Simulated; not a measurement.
The relaxed structure here is a generated cell of Si2Ni: the first start was made by placing the elements on the sites of a structure type, and the end was not matched to a known phase here, so it may be hypothetical. Known forms of Si2Ni include space group No. 225.

A relaxed structure of Si₂Ni. All values below come from PBE (plane waves to 420 eV, PAW, scalar-relativistic).

```xyz
6
Lattice="-2.7749 2.7749 2.4468 2.7749 -2.7749 2.4468 2.7749 2.7749 -2.4468" Properties=species:S:1:pos:R:3 pbc="T T T"
Si     3.6332     0.8583     0.0000
Si     0.8583     1.9167     0.0000
Si     1.9167     0.8583     2.4468
Si    -0.8583     1.9167     2.4468
Ni     0.0000     0.0000     3.6702
Ni     0.0000     0.0000     1.2234
```

Task: Find the space group and the Wyckoff positions (tolerance 0.01 Å).

Result: Space group I4/mcm (No. 140); a = b = 5.550 Å, c = 4.894 Å, α = β = γ = 90.00°

```csv
atom,site,symmetry,x,y,z
Si,8h,m.2m,0.1546,0.3454,0.0000
Ni,4a,422,0.0000,0.0000,0.2500
```

Task: Give the shortest distances between elements (the closest pairs, up to four, under 3.6 Å).

Result: Si–Si 2.43 Å; Ni–Si 2.43 Å; Ni–Ni 2.45 Å.

Volume per atom: 12.56 Å³
Density: 5.06 g/cm³
Band gap: zero (metallic)
Density of states at the Fermi level: about 0.35 states/eV/atom (0.05 eV Fermi–Dirac broadening, 13×13×13 k-mesh)
Magnetic moment: zero (the starting moments vanished)

No spin polarisation in the result: the starting moments vanished. A magnetic state may lie lower.

The run could not lose the symmetry of its start, so the end can be a saddle point.
